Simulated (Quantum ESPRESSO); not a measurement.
```yaml
crystal:
  lattice:
    - [3.17329, 0.00000, 0.00000]
    - [-1.58664, 2.74815, 0.00000]
    - [0.00000, 0.00000, 5.14259]
  atoms:
    - { symbol: Ga, position: [0.66667, 0.33333, 0.50173] }
    - { symbol: Al, position: [0.33333, 0.66667, 0.99976] }
    - { symbol: N, position: [0.66667, 0.33333, 0.88720] }
    - { symbol: N, position: [0.33333, 0.66667, 0.37132] }
```
The cell was made here from a computed Materials Project entry: one of 2 Al replaced by Ga, cell and atoms relaxed (PBE without dispersion, pw.x of a modified build of Quantum ESPRESSO, symmetry kept). The parent is AlN in P6₃mc. The swapped cell is a model, not a known phase. Stability against distortions was not tested.

A lattice sum over point charges, one formal value an element (Al +3, N -3, Ga +3), with no Sternheimer factor, costs far less than a self-consistent run. Taken along the main axis of each site's self-consistent tensor, it gives:

```json
[
 {"site": "Ga (atom 1)", "V along that axis, point charges (a.u.)": "-0.005"},
 {"site": "Al (atom 2)", "V along that axis, point charges (a.u.)": "0.008"},
 {"site": "N1 (atom 3)", "V along that axis, point charges (a.u.)": "-0.017"},
 {"site": "N2 (atom 4)", "V along that axis, point charges (a.u.)": "0.015"}
]
```

### Question
How do the values of a PBE PAW density (pw.x of Quantum ESPRESSO, JTH datasets) with the all-electron reconstruction of Petrilli and co-workers compare?

### Answer
| site | Vzz, PAW (a.u.) | PAW over point charges |
|---|---|---|
| Ga | 0.107 | -20 |
| Al | 0.026 | 3.3 |
| N1 | 0.183 | -11 |
| N2 | -0.151 | -10 |
Along that axis the sign differs on Ga, N1, N2.  Cores are frozen. Against all-electron runs on small test molecules, this scheme's |Vzz| missed by −8 % on Ga, −7 % on Al, under 1 % on N.
